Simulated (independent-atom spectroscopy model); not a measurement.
## Electron backscattering and penetration of PdSe₂O₅

Material: PdSe₂O₅, density 4.931 g/cm³ (from a cell in the Crystallography Open Database). Simulated by single-scattering Monte Carlo in a thick homogeneous target (6000 tracks per energy, so values carry statistical noise): Dirac partial-wave elastic cross sections of free atoms and continuous slowing down by the Joy-Luo formula, without straggling or secondary electrons. Tracks are followed down to 3 % of the beam energy or 100 eV, whichever is larger.

Input settings:

```yaml
task: "sem"
elements: ["Pd", "Se", "O"]
counts: [1, 2, 5]
density: 4.931   # g/cm^3
beam_energy: [15, 30, 50]   # keV
tilt: 30   # deg
```

Beam tilt 30° from the normal.

```
beam (keV)  backscatter coefficient  mean exit energy / beam energy  depth holding 99 % of tracks (nm)  median deposition depth (nm)  radius holding 90 % of exits (nm)
        15                     0.36                            0.71                               1100                           330                                660
        30                     0.35                            0.71                               3500                          1100                               2200
        50                     0.34                            0.71                               8500                          2500                               5000
```

Run: 2.1 s of CPU time on 1 thread of Intel(R) Xeon(R) Processor @ 2.60GHz (shared host), peak memory 0.87 GiB.
